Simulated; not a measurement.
Problem. Each is relaxed and computed with DFT-PBEsol with PAW potentials. Which is the only metal?
A. NiSb, CsCl type
B. NiO, nearly rock salt
C. CaO, CsCl type
D. MgO, CsCl type

Solution. A, NiSb, CsCl type. NiSb: metal; NiO: gap 0.73 eV (indirect); MgO: gap 2.47 eV (indirect); CaO: gap 2.69 eV (indirect). Spin orders computed, not proven ground states: NiO, nearly rock salt antiferromagnetic. Constructed cells (a structure type filled with these elements, in neither database checked): NiSb, CsCl type. Not the usual ambient phase: MgO, CsCl type; CaO, CsCl type. Began spin-polarised and lost the moments: NiSb, CsCl type. Unstable at this level: MgO, CsCl type; CaO, CsCl type. All cells were relaxed under the symmetry of their starts (and spin orders); stability against distortions was not tested throughout. No Hubbard U is applied. Spin–orbit coupling is left out wherever it is not named.

Potentials: the earlier of the program's two PAW sets. The files were generated under PBE; for other functionals the program regenerates the frozen cores, and for LDA and PBEsol the local potential too.
